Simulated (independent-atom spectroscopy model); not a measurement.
GdP₅: electron backscattering and penetration

Material: GdP₅, density 4.249 g/cm³ (from a cell in the Crystallography Open Database). Monte Carlo simulation with 6000 electron tracks, free-atom Dirac elastic cross sections and the Joy-Luo stopping power; no straggling, secondaries or channelling.

Input settings:

```yaml
task: "sem"
elements: ["Gd", "P"]
counts: [1, 5]
density: 4.249   # g/cm^3
beam_energy: [10, 15, 25]   # keV
tilt: 30   # deg
```

Beam tilt 30° from the normal.

| beam (keV) | backscatter coefficient | mean exit energy / beam energy | depth holding 99 % of tracks (nm) | median deposition depth (nm) | radius holding 90 % of exits (nm) |
| --- | --- | --- | --- | --- | --- |
| 10 | 0.35 | 0.71 | 700 | 210 | 380 |
| 15 | 0.36 | 0.72 | 1400 | 400 | 760 |
| 25 | 0.38 | 0.72 | 3100 | 920 | 1800 |

Run: 1.8 s of CPU time on 1 thread of Intel(R) Xeon(R) Processor @ 2.60GHz (shared host), peak memory 0.87 GiB.
